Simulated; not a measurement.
Input file for the unnamed code:

Unnamed-code input:
```yaml
crystal:
  lattice:
    - [3.7705017638, 0.0, 0.0]
    - [0.0, 3.7705017638, 0.0]
    - [0.0, 0.0, 3.7705017638]
  atoms:
    - { symbol: Ti, position: [0.0, 0.0, 0.0] }
    - { symbol: Rh, position: [0.5, 0.5, 0.0] }
    - { symbol: Rh, position: [0.0, 0.5, 0.5] }
    - { symbol: Rh, position: [0.5, 0.0, 0.5] }
kpoints:
  mp_grid: { grid: [11, 11, 11] }
  band_path:
    path:
      - [[0.0, 0.0, 0.0], [0.0, 0.5, 0.0], [0.5, 0.5, 0.0], [0.0, 0.0, 0.0], [0.5, 0.5, 0.5], [0.0, 0.5, 0.0]]  # Γ-X-M-Γ-R-X
      - [[0.5, 0.5, 0.5], [0.5, 0.5, 0.0]]  # R-M
    npoints: 18
basis: { xc_grid: 2 }
hamiltonian:
  xc: lda
  pseudopotentials: { kind: paw }
scf:
  n_extra_bands: 8
  convergence: { dr2_threshold: 0.0000000001 }
  occupations: { method: gaussian, width: 0.1 }
checkpoint: { write: metal.run }
output:
  forces: true
  stress: true
  eigenvalues: true
  cutoff_correction: 700 eV
  dos:
    e_range: [-15.0, 12.0]
    de: 0.05
    nscf_kmesh: { grid: [17, 17, 17] }
    projected: { site_lists: { cell: [Rh, Ti] } }
```

Output (shortened):

```
Pseudopotentials: kind: paw
Pseudopotential: Ti, paw, valence charge 12
Pseudopotential: Rh, paw, valence charge 17
Functional definition: SPW92
Crystal: 4 atoms, lattice volume = 53.604 Å³
Basis set: ecut = 420 eV, 1021 PW (Γ), exchange–correlation on 54×54×54 points (8 copies of the dense FFT grid, shifted against one another)
Bands: 40, of which v1, the nominal top of the filled ones, is band 32 counted from 1 (31 counted from 0)
Symmetry: 48 space group operations
Space group: Pm-3m (ITA 221), of the structure as read, at distance tolerance 3.8e-5 Å
k-points: 56 of 1331
PAW frozen core: Ti, regenerated for the run's functional, and the local potential with it
PAW frozen core: Rh, regenerated for the run's functional, and the local potential with it
Initial wavefunctions: pseudopotential atomic-orbital guess
Eigensolver: davidson
Functional: x = slater, c = lda
SCF iter   1: F=—  HF=-21288.916823 eV  |F-HF|=—  |Δ(HF+E_count)|=         —  Δρ=1.96e-2  dr2=2.85e-1  ethr=1.77e-3  ⟨swp⟩=5.2  Hψ=7147  notcnv=0
all-band conjugate gradients solve this SCF's bands
preconditioner: auto → Kerker (q_TF=auto, 2.803 Å⁻¹)
SCF iter   2: F=—  HF=-21288.894386 eV  |F-HF|=—  |Δ(HF+E_count)|=   2.24e-2  Δρ=9.65e-3  dr2=7.68e-2  ethr=4.53e-4  ⟨swp⟩=1.1  Hψ=2695  notcnv=0
SCF iter   3: F=—  HF=-21288.886340 eV  |F-HF|=—  |Δ(HF+E_count)|=   8.05e-3  Δρ=1.68e-3  dr2=2.61e-3  ethr=1.22e-4  ⟨swp⟩=1.1  Hψ=2146  notcnv=0
SCF iter   4: F=—  HF=-21288.886026 eV  |F-HF|=—  |Δ(HF+E_count)|=   3.14e-4  Δρ=2.88e-4  dr2=5.76e-5  ethr=4.15e-6  ⟨swp⟩=1.7  Hψ=2438  notcnv=0
SCF iter   5: F=—  HF=-21288.886023 eV  |F-HF|=—  |Δ(HF+E_count)|=   2.40e-6  Δρ=6.46e-5  dr2=1.27e-6  ethr=9.14e-8  ⟨swp⟩=2.0  Hψ=2836  notcnv=0
SCF iter   6: F=—  HF=-21288.886025 eV  |F-HF|=—  |Δ(HF+E_count)|=   1.14e-6  Δρ=1.22e-5  dr2=3.29e-8  ethr=2.02e-9  ⟨swp⟩=2.6  Hψ=3766  notcnv=0
SCF iter   7: F=—  HF=-21288.886025 eV  |F-HF|=—  |Δ(HF+E_count)|=  4.91e-10  Δρ=2.52e-6  dr2=1.62e-9  ethr=5.22e-11  ⟨swp⟩=2.9  Hψ=3794  notcnv=0
SCF iter   8: F=—  HF=-21288.886025 eV  |F-HF|=—  |Δ(HF+E_count)|=  2.33e-10  Δρ=8.76e-7  dr2=1.20e-10  ethr=1.00e-12  ⟨swp⟩=7.8  Hψ=8433  notcnv=0
SCF iter   9: F=-21288.886025 eV  HF=-21288.886025 eV  |F-HF|=3.64e-12  |Δ(HF+E_count)|=  4.73e-11  Δρ=1.77e-7  dr2=1.01e-11  ethr=1.00e-12  ⟨swp⟩=3.6  Hψ=6167  notcnv=0
SCF 1 converged in 9 iterations: F = -21288.886025 eV  dr2 = 1.01e-11
NSCF: frozen V_eff on 110 k-points
NSCF: frozen V_eff on 165 k-points
SCF converged after 9 iterations
Free energy (F): -21288.886025 eV
Harris-Foulkes:  -21288.886025 eV  (|F-HF|=3.64e-12)
Internal energy: -21288.868661 eV  (E = F + TS)
E sigma→0 (E₀):  -21288.877343 eV
Entropy (-TS):   -0.017363 eV (-4.341 meV/atom)
Estimated correction to a cutoff of 700 eV: -0.006912 eV
Fermi energy:    21.258804 eV
--- Per-component energies (eV) ---
  E_band       = -363.008076
  E_kinetic    = 2001.405961
  E_local      = -5425.130535  (includes V_loc(G=0)·N_el)
  E_nonlocal   = 1091.111121
  E_hartree    = 1962.704012
  E_xc         = -763.049305
  E_vxc        = -962.076075  (∫ρ·V_xc dr)
  E_paw        = -11390.372658  (= ΣΔE_a)
  E_vpaw       = -993.729041  (= ΣTr[D̂ρ^β])
  E_aug_tail   = 0.002275  (compensation charges beyond the density's cutoff)
  E_ewald      = -8767.732928
  E_core_change = 2.193397  (= ΣΔE_core)
  E_smearing   = -0.017363  (= −TS)
  E_closure    =  0.000000  (closes the sum)
  Σ components = -21288.886025   (vs F -21288.886025, Δ=0.00e0)
  [band-id]    e_kinetic+e_local+e_nonlocal+2·e_hartree+e_vxc+e_vpaw+e_augmentation_tail = -363.008269   (vs E_band -363.008076, Δ=-1.93e-4)
--- Forces (eV/Å), atoms counted from 1 ---
  atom   1  Ti     0.00000000     0.00000000     0.00000000
  atom   2  Rh     0.00000000     0.00000000     0.00000000
  atom   3  Rh     0.00000000     0.00000000     0.00000000
  atom   4  Rh     0.00000000     0.00000000     0.00000000
  max |Σ_I F_I| component: 0.0 eV/Å
--- Stress (GPa, compression-positive) ---
       -0.002451       0.000000       0.000000
        0.000000      -0.002451       0.000000
        0.000000       0.000000      -0.002451
  P = ⅓ Tr σ = -0.0025 GPa (-0.025 kbar)
  The stress holds the Pulay correction. Without it, at fixed plane waves, as pw.x and ABINIT print it: P = -0.0993 GPa
  The stress includes an estimate of the error left by incomplete SCF convergence (largest component 0.0002 GPa).
--- Band table (eV; the first three rows and the last of 56) ---
  k-point 0: bands = ["-57.0951", "-56.9669", "-56.9669", "-34.9720", "-25.2786", "-25.2786", "-25.2786", "-24.9441", "-24.9441", "-24.9441", "-24.7289", "-24.7289", "-24.7289", "-11.5340", "-11.5340", "-11.5340", "13.6582", "15.1630", "15.5734", "15.5734", "15.8388", "15.8388", "15.8388", "19.0544", "19.0544", "19.0544", "21.0545", "21.0545", "22.1618", "22.6654", "22.6654", "22.6654", "24.0746", "24.0746", "24.7780", "24.7780", "24.7780", "24.9968", "24.9968", "24.9968"]
  k-point 1: bands = ["-57.0928", "-56.9692", "-56.9669", "-34.9722", "-25.2721", "-25.2721", "-25.2680", "-24.9461", "-24.9461", "-24.9449", "-24.7404", "-24.7335", "-24.7335", "-11.5381", "-11.5350", "-11.5350", "13.7725", "15.2385", "15.6302", "15.6636", "15.8827", "15.9131", "15.9131", "18.9821", "19.0964", "19.0964", "20.9611", "21.0713", "22.0670", "22.2623", "22.2623", "22.6657", "23.8983", "24.0117", "24.2125", "24.2125", "24.6588", "24.7744", "25.8944", "25.8944"]
  k-point 2: bands = ["-57.0861", "-56.9758", "-56.9668", "-34.9726", "-25.2538", "-25.2538", "-25.2370", "-24.9523", "-24.9523", "-24.9468", "-24.7738", "-24.7461", "-24.7461", "-11.5490", "-11.5376", "-11.5376", "14.1048", "15.4540", "15.7887", "15.9244", "16.0109", "16.1340", "16.1340", "18.7787", "19.2101", "19.2101", "20.6965", "21.1132", "21.4086", "21.4086", "21.7884", "22.6664", "23.1783", "23.6982", "23.6982", "23.8487", "24.0901", "24.7650", "27.0981", "27.0981"]
  k-point 55: bands = ["-57.0106", "-57.0080", "-57.0080", "-34.9693", "-25.4338", "-25.2356", "-25.2352", "-25.2352", "-24.7639", "-24.7639", "-24.7611", "-24.7445", "-24.7445", "-11.5512", "-11.5495", "-11.5495", "15.6649", "15.6832", "15.7251", "15.7251", "18.2149", "18.2149", "18.2995", "18.9526", "19.0809", "19.0809", "19.6025", "19.6025", "21.5624", "21.5624", "21.8688", "22.2141", "22.2373", "22.8850", "22.8850", "23.9222", "23.9222", "24.2810", "24.3539", "24.3539"]
  band table: 40 of 40 bands, residual norms ≤ 1.0e-3 eV
```

Cost: about 16 core-seconds (a rough figure) on shared cores.

The workflow started from a Materials Project entry (that database holds measured and hypothetical structures alike); the Crystallography Open Database files this formula in space group No. 221, but the cells were not matched. Its standing as an ambient phase is unchecked. The cell was relaxed with LDA under the symmetry of its start; of distortions, only those at the zone centre were tested. The run is not spin-polarised. Scalar-relativistic: spin–orbit coupling is off unless named, which matters more the heavier the elements.

Potentials: the later of the program's two PAW sets.

The unnamed code is a plane-wave DFT program.
